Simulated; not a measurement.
TiPbO₃ (P4mm), relaxed with LDA (plane waves, PAW): a = 3.8551 Å, b = 3.8551 Å, c = 4.0538 Å, α = 90.00°, β = 90.00°, γ = 90.00°.

```
Quantity                              Value
------------------------------------  -----
gap (eV)                               1.57
ΔH_f (eV/atom)                        -2.44
ε∞                                     7.44
ε0                                      122
highest Γ mode, no LO–TO term (cm⁻¹)    627
```

### Question
The same phase is relaxed and computed with PBEsol in the same code. What are the cell and these values now?

### Answer
a = b = 3.859 Å, c = 4.270 Å, α = β = γ = 90.00°.

* **gap (eV)**: 1.71
* **ΔH_f (eV/atom)**: -2.34
* **ε∞**: 6.97
* **ε0**: 61.0
* **highest Γ mode, no LO–TO term (cm⁻¹)**: 677

All cells were relaxed under the symmetry of their starts (and spin orders); stability against distortions was not tested throughout. Named crystals with no word on spin ran without spin polarisation. Spin–orbit coupling is left out wherever it is not named.

Potentials: the earlier of the program's two PAW sets. The files were generated under PBE; for other functionals the program regenerates the frozen cores, and for LDA and PBEsol the local potential too.

The program is a plane-wave DFT code.

Formation energies count from the lowest solids of the elements computed at the same level, not from gases.
